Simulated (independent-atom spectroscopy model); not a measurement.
# X-ray reflectivity of SrTiO₃ / MgO

Simulated: specular X-ray reflectivity by Parratt recursion with Névot-Croce roughness and Henke factors; no beam divergence or background; θ is the grazing angle of incidence, not 2θ. Photon energy 8047.8 eV; layers from the top.

| layer | density (g/cm³) | thickness (nm) | roughness of its top (nm) |
| --- | --- | --- | --- |
| SrTiO₃ | 4.54 | 5.81 | 0.66 |
| MgO | 3.58 | substrate | 0.85 |

| θ (°) | log₁₀ R |
| --- | --- |
| 0.1 | -0.01 |
| 0.15 | -0.02 |
| 0.2 | -0.03 |
| 0.25 | -0.06 |
| 0.3 | -0.66 |
| 0.35 | -1.08 |
| 0.4 | -1.38 |
| 0.45 | -1.65 |
| 0.5 | -1.89 |
| 0.55 | -2.13 |
| 0.6 | -2.36 |
| 0.65 | -2.59 |
| 0.7 | -2.82 |
| 0.75 | -3.02 |
| 0.8 | -3.21 |
| 0.85 | -3.35 |
| 0.9 | -3.47 |
| 0.95 | -3.57 |
| 1 | -3.66 |
| 1.05 | -3.75 |
| 1.1 | -3.84 |
| 1.15 | -3.95 |
| 1.2 | -4.06 |
| 1.25 | -4.19 |
| 1.3 | -4.33 |
| 1.35 | -4.47 |
| 1.4 | -4.62 |
| 1.45 | -4.77 |
| 1.5 | -4.91 |
| 1.55 | -5.03 |
| 1.6 | -5.15 |
| 1.65 | -5.25 |
| 1.7 | -5.34 |
| 1.75 | -5.44 |
| 1.8 | -5.54 |
| 1.85 | -5.64 |
| 1.9 | -5.75 |
| 1.95 | -5.87 |
| 2 | -5.99 |
| 2.05 | -6.13 |
| 2.1 | -6.26 |
| 2.15 | -6.40 |
| 2.2 | -6.53 |
| 2.25 | -6.67 |
| 2.3 | -6.80 |
| 2.35 | -6.92 |
| 2.4 | -7.04 |
| 2.45 | -7.16 |
| 2.5 | -7.28 |
| 2.55 | -7.41 |

The reflectivity stays below one half from 0.3° on. Away from its ends the grid shows no minima deeper than 0.02 in log₁₀ R, and log₁₀ R is -7.4 at 2.55°.
